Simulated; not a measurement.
Map of one atom of the cell for CaTiO3 (cubic perovskite)

Relaxed CaTiO$_{3}$ (cubic perovskite):

```
CELL_PARAMETERS angstrom
      3.88239     0.00000     0.00000
      0.00000     3.88239     0.00000
      0.00000     0.00000     3.88239
ATOMIC_POSITIONS crystal
  Ca 0.00000 0.00000 0.00000
  Ti 0.50000 0.50000 0.50000
  O  0.00000 0.50000 0.50000
  O  0.50000 0.50000 0.00000
  O  0.50000 0.00000 0.50000
```

Two-dimensional scan of atom 5 (O, nearest neighbour Ti at 1.941 Å; its periodic images, 3.9 Å or more away, move with it): u runs along (0.707, 0.707, 0.000), v along (0.000, 0.000, 1.000) (Cartesian). Cell and other atoms are fixed.

Method: PBE (plane waves to 420 eV, PAW, scalar-relativistic). k mesh 7×7×7 (Γ-centred), Fermi-Dirac smearing 0.05 eV. E stands for the smeared free energy. Points where atoms come too close for the PAW data are left out (x in tables, blank in figures). Fu and Fv are the components of the force on the atom. CaTiO3 is run without spin polarisation. CaTiO3 was relaxed with its symmetry unable to fall. The PAW data are the program's earlier set. This is a high-temperature form of CaTiO3. ΔE is measured from the undisplaced structure. Axes are in Å.

ΔE (meV/cell), with u across and v down:

| v \ u | -0.640 | -0.320 | 0.000 | 0.320 | 0.640 |
|---|---|---|---|---|---|
| -0.640 | x | 1219 | 746 | 1219 | x |
| -0.320 | x | 602 | 156 | 602 | x |
| 0.000 | x | 462 | 0 | 462 | x |
| 0.320 | x | 602 | 156 | 602 | x |
| 0.640 | x | 1219 | 746 | 1219 | x |

Fv (eV/Å), with u across and v down:

```tsv
v \ u	-0.640	-0.320	0.000	0.320	0.640
-0.640	x	3.01	2.75	3.01	x
-0.320	x	1.01	1.06	1.01	x
0.000	x	0.00	0.00	0.00	x
0.320	x	-1.01	-1.06	-1.01	x
0.640	x	-3.01	-2.75	-3.01	x
```

Read from the data:

| Quantity | Result |
|---|---|
| Lowest place on the grid | u = 0.000 Å, v = 0.000 Å (0 meV/cell) |

(For displaced atoms, the force is minus the slope of the energy, and its curvature is a force constant, which sets phonon frequencies.)
